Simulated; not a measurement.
Crystals of one structure type (wurtzite) and one family of elements, relaxed and computed with plane-wave PAW r²SCAN.

```csv
crystal,V (Å³/atom),B₀ by P(V) fit (GPa)
BN,5.90,391
AlN,10.40,210
GaN,11.37,197
BP,11.67,169
BAs,13.67,141
InP,25.76,?
GaSb,28.81,52.6
```

Question: Fit a straight line to ln B₀ against ln V and predict the withheld value.

Answer: Least squares on the 6 shown rows: ln B₀ = -1.28 × ln V + (8.303), with a scatter of 5 %. For InP this gives 63.1. The run itself gave 67.9, above the line by somewhat more than the scatter.

Not the usual ambient phase: BN, wurtzite; BP, wurtzite; BAs, wurtzite; InP, wurtzite; GaSb, wurtzite. All cells were relaxed under the symmetry of their starts (and spin orders); stability against distortions was not tested throughout. Spin–orbit coupling is left out wherever it is not named.

Potentials: the later of the program's two PAW sets.
